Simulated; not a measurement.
An input:

Input:
```yaml
crystal:
  lattice:
    - [3.8114071769, 0.0, 0.0]
    - [-1.9057035885, 3.3007754394, 0.0]
    - [0.0, 0.0, 6.8195679579]
  atoms:
    - { symbol: Ti, position: [0.0, 0.0, 0.0] }
    - { symbol: Te, position: [0.6666666667, 0.3333333333, 0.7520293233] }
    - { symbol: Te, position: [0.3333333333, 0.6666666667, 0.2479706767] }
kpoints:
  mp_grid: { grid: [12, 12, 6] }
hamiltonian:
  xc: r2scan
  pseudopotentials: { paw: { folder: ./paw }, kind: paw }
scf:
  occupations: { method: gaussian, width: 0.05 }
relax:
  f_tol: 0.01
  max_steps: 60
  cell: { stress_tol: 0.008 }
output: { eigenvalues: true }
```

How many symmetry operations and irreducible k-points will the run report?

12 operations, 100 of 864 k-points.

With a cutoff of 500 eV, how many plane waves at Γ?

2131.

It took roughly 6 core-minutes on shared server cores.

Space group P-3m1 (CdI2 type). Symmetry was held in the r²SCAN relaxation. No spin polarisation was allowed. A crystal of weakly bound layers computed without a dispersion correction: the cell and the soft elastic constants depend strongly on that. Scalar-relativistic: spin–orbit coupling is off unless named, which matters more the heavier the elements.

Potentials: the earlier of the program's two PAW sets. The files were generated under PBE; for other functionals the program regenerates the frozen cores, and for LDA and PBEsol the local potential too.

The program is a plane-wave DFT code.
